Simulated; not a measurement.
TiPbO$_{3}$:
```
CELL_PARAMETERS angstrom
      3.93505     0.00000     0.00000
      0.00000     3.93505     0.00000
      0.00000     0.00000     3.93505
ATOMIC_POSITIONS crystal
  Pb 0.00000 0.00000 0.00000
  Ti 0.50000 0.50000 0.50000
  O  0.00000 0.50000 0.50000
  O  0.50000 0.50000 0.00000
  O  0.50000 0.00000 0.50000
```

Relaxed with r²SCAN. Special points in fractions of this cell's reciprocal vectors: Γ (0.000, 0.000, 0.000); X (0.000, 0.500, 0.000); M (0.500, 0.500, 0.000); R (0.500, 0.500, 0.500).

**Question.** List the band energies nearest the valence-band maximum at these points for the unnamed program at the r²SCAN level (PAW).

**Answer.** In eV from the valence-band maximum; about four levels below and three above (degenerate sets whole), none deeper than 8.9 eV; points with the same levels are listed once.

| k | below | above |
|---|---|---|
| Γ | -1.65 -1.65 -1.65 -1.12 -1.12 -1.12 | 1.92 1.92 1.92 |
| X | -1.87 -1.11 -1.11 0.00 | 1.92 3.24 3.58 3.58 |
| M | -2.80 -2.80 -2.26 -1.52 -0.44 | 3.61 3.61 4.30 |
| R | -4.67 -4.67 -0.48 -0.48 -0.48 | 3.95 3.95 3.95 |

Space group Pm-3m (cubic perovskite). This is a known high-temperature phase of the composition, computed here at zero pressure and temperature. Symmetry was held in the r²SCAN relaxation. At this level the phase is dynamically unstable (imaginary phonons). The run is not spin-polarised. Scalar-relativistic: spin–orbit coupling is off unless named, which matters more the heavier the elements.

Potentials: the later of the program's two PAW sets.
